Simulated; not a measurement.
## Zr$_{3}$P: reading a single point

```yaml
crystal:
  lattice:
    - [5.35899, 0.00000, 0.00000]
    - [0.00000, 5.35899, 0.00000]
    - [0.00000, 0.00000, 5.35899]
  atoms:
    - { symbol: P, position: [0.00000, 0.00000, 0.00000] }
    - { symbol: P, position: [0.50000, 0.50000, 0.50000] }
    - { symbol: Zr, position: [0.25000, 0.00000, 0.50000] }
    - { symbol: Zr, position: [0.50000, 0.75000, 0.00000] }
    - { symbol: Zr, position: [0.75000, 0.00000, 0.50000] }
    - { symbol: Zr, position: [0.50000, 0.25000, 0.00000] }
    - { symbol: Zr, position: [0.00000, 0.50000, 0.75000] }
    - { symbol: Zr, position: [0.00000, 0.50000, 0.25000] }
```

Level: r2SCAN, no spin polarisation; 500 eV; 6×6×6 Γ-centred mesh; fermi-dirac occupations (width 0.1 eV); the program, fixed geometry.

(1) How is the charge shared?

(2) What do density and ELF say about some of the short contacts?

(3) What happens at the Fermi level?

(4) What does the stress say?

Origin: a known structure type with other elements, at an estimated volume, so it need not be a known compound. Caveats: many states at the Fermi level without spin polarisation, so a magnetic state may lie lower.

Run time, from a saved density: 110 s on 1 thread of Arm Neoverse V1 (shared host), peak memory 0.79 GiB. The time holds forces, stress, Bader, DOS, bands, ELF.

Results:

(1) Bader charges in e: Zr +0.60, P -1.79. In the mean Zr gives up most and P takes most.

(2) Zr–Zr at 2.68 Å: least valence density 0.38 e/Å³ and ELF 0.25 there. P–Zr at 3.00 Å: least valence density 0.19 e/Å³ and ELF 0.14 there. Both are smooth PAW fields, read partly inside the augmentation spheres.

(3) It is a metal, with about 9.7 states/eV a cell as the mean within 0.25 eV of the Fermi level, mostly Zr d (85 %).

(4) The pressure is 1.2 GPa (compression positive), so with the atoms held at these fractions the cell would first expand.
